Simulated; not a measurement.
Q: HfSi in space group Pnma (No. 62; Si on 4c, Hf on 4c) is relaxed with plane-wave PAW PBEsol. What lattice parameters of the conventional cell result?

A: a = 6.822 Å, b = 3.759 Å, c = 5.202 Å.

Q: Give the free coordinates with the occupied sites.

A: In one choice of origin and axes:

```tsv
atom	site	symmetry	x	y	z
Si	4c	.m.	0.0432	0.2500	0.6402
Hf	4c	.m.	0.1755	0.2500	0.1264
```

Q: Is it a metal or does it have a gap at this level?

A: No gap at this level.

The workflow started from an entry of the Crystallography Open Database (COD). Its standing as an ambient phase is unchecked. Symmetry was held in the PBEsol relaxation; its stability against distortions is not shown here. No spin polarisation was allowed. Scalar-relativistic: spin–orbit coupling is off unless named, which matters more the heavier the elements.

Potentials: the later of the program's two PAW sets.
